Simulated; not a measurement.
HfO$_{2}$ (fluorite), relaxed and computed with several functionals (plane waves, PAW).

| functional | a (Å) | gap (eV) | B₀ by P(V) fit (GPa) |
|---|---|---|---|
| PBEsol | 5.044 | 3.69 | 264 |
| PBE | 5.098 | 3.75 | 246 |
| HSE06 | ? | ? | ? |
| LDA | 5.001 | 3.66 | 282 |
| r²SCAN | 5.058 | 4.30 | 271 |

Fill in the missing entries.


- HSE06, a (Å): 5.056
- HSE06, gap (eV): 5.41
- HSE06, B₀ by P(V) fit (GPa): 271

Not the usual ambient phase: HfO2, fluorite. Unstable at this level: HfO2, fluorite with LDA. All cells were relaxed under the symmetry of their starts (and spin orders); stability against distortions was not tested throughout. Rows with no word on spin ran without spin polarisation. Scalar-relativistic: spin–orbit coupling is off unless named, which matters more the heavier the elements.

Potentials: the later of the program's two PAW sets.

The program is a plane-wave DFT code.
